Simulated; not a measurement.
MoPt2:
```xyz
3
Lattice="-1.3892 1.9874 4.1804 1.3892 -1.9874 4.1804 1.3892 1.9874 -4.1804" Properties=species:S:1:pos:R:3 pbc="T T T"
Mo     0.0000     0.0000     0.0000
Pt     0.0000     0.0000     5.5447
Pt     0.0000     0.0000     2.8161
```

Relaxed with DFT-PBE with PAW potentials. Indices refer to the conventional cell of Immm, a = 2.7784 Å, b = 3.9747 Å, c = 8.3608 Å, α = 90.00°, β = 90.00°, γ = 90.00°.

Question: Simulate the powder diffraction pattern (Cu Kα, λ = 1.54184 Å; lines above 1 %) up to 2θ = 90°.

Answer: Simulated powder pattern, Cu Kα, λ = 1.54184 Å (kinematic, ideal powder, no thermal factors, no anomalous dispersion; the 30 strongest lines at most, above 1 %, up to 2θ = 90°):

```
2θ (°)  d (Å)  I/Imax (%)    hkl
------  -----  ----------  -----
21.25   4.180         6.3  (002)
24.80   3.590          15  (011)
34.00   2.637         6.9  (101)
39.49   2.282         100  (013)
39.58   2.277         100  (110)
43.29   2.090         2.7  (004)
45.35   2.000         4.1  (112)
45.65   1.987          33  (020)
46.13   1.968          64  (103)
50.87   1.795         1.5  (022)
58.12   1.587         3.3  (121)
60.08   1.540         4.3  (114)
64.72   1.440         1.7  (024)
66.92   1.398          43  (123)
67.18   1.393          11  (006)
67.41   1.389          11  (200)
73.03   1.296         1.7  (211)
80.22   1.197          13  (033)
80.28   1.196          13  (130)
80.87   1.189          26  (116)
81.04   1.187          26  (213)
84.75   1.144         1.2  (017)
85.01   1.141          11  (026)
85.23   1.139          12  (220)
89.27   1.097         1.1  (107)
```

The first step of the workflow began from a Materials Project structure, measured or hypothetical; the Crystallography Open Database files this formula in space group No. 71, but the cells were not matched. Whether it is the stable phase at ambient conditions was not checked. Symmetry was held in the PBE relaxation; of distortions, only those at the zone centre were tested. No spin polarisation was allowed. Axis ratios of metals converge slowly with the k-mesh, so a and c are less sure than the volume. Spin–orbit coupling is left out wherever it is not named.

Potentials: the later of the program's two PAW sets.
